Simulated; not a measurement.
Be₂Si:
```xyz
3
Lattice="2.3933 0.0000 0.0000 -1.1967 2.0727 0.0000 0.0000 0.0000 34.0000" Properties=species:S:1:pos:R:3 pbc="T T F"
Be     1.1967     0.6909    15.0018
Si     0.0000     0.0000    17.0000
Be     0.0000     1.3818    18.9982
```
Free-standing layer in the xy plane with vacuum along z and no interaction between images.

In-plane strain on the r²SCAN+D4-relaxed layer, atoms relaxed; r²SCAN+D4 in a plane-wave PAW code. Strained cells keep their symmetry and size, so buckling under compression is not allowed; words on stability below refer to the unstrained layer.

```csv
strain x / y (%),ΔE (meV/atom),tension xx (N/m),tension yy (N/m),thickness (Å),work function (eV)
-4 / -4,44.8,-11.88,-11.88,4.08,4.45
-2 / -2,10.7,-5.42,-5.42,4.03,4.57
-1 / 0,1.0,-2.09,-0.47,4.00,4.65
0 / 0,0.0,0.00,0.00,4.00,4.67
1 / 0,…,…,…,…,…
2 / 2,9.3,4.14,4.14,3.95,4.76
4 / 4,…,…,…,…,…
```

Fill in the missing entries.


- 1 / 0, ΔE (meV/atom): 1.0
- 1 / 0, tension xx (N/m): 1.87
- 1 / 0, tension yy (N/m): 0.44
- 1 / 0, thickness (Å): 3.99
- 1 / 0, work function (eV): 4.71
- 4 / 4, ΔE (meV/atom): 33.4
- 4 / 4, tension xx (N/m): 7.14
- 4 / 4, tension yy (N/m): 7.14
- 4 / 4, thickness (Å): 3.90
- 4 / 4, work function (eV): 4.81

Space group P-3m1 (1T M2X-type). The layer was typed in or built on a layer type; whether it exists free-standing was not checked. The r²SCAN+D4 relaxation kept the symmetry of its start; its stability against distortions is not shown here.

Potentials: the later of the program's two PAW sets.
